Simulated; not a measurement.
A starting guess for Ba:

```xyz
1
Lattice="-2.5100 2.5100 2.5100 2.5100 -2.5100 2.5100 2.5100 2.5100 -2.5100" Properties=species:S:1:pos:R:3 pbc="T T T"
Ba     0.0000     0.0000     0.0000
```

Task: What pressure does the unnamed program at the PBEsol level (PAW) find here?

Result: -0.7 GPa.

Task: Cell and atoms are relaxed under the start's symmetry. What changes?

Result: The volume shrinks by 8.3 % and the energy changes by -11 meV/atom; space group Im-3m. Structure at the end of this first relaxation, on a coarse k-mesh:
```xyz
1
Lattice="-2.4383 2.4383 2.4383 2.4383 -2.4383 2.4383 2.4383 2.4383 -2.4383" Properties=species:S:1:pos:R:3 pbc="T T T"
Ba     0.0000     0.0000     0.0000
```

Symmetry was held in the PBEsol relaxation. Spin–orbit coupling is left out wherever it is not named.

Potentials: the earlier of the program's two PAW sets. The files were generated under PBE; for other functionals the program regenerates the frozen cores, and for LDA and PBEsol the local potential too.
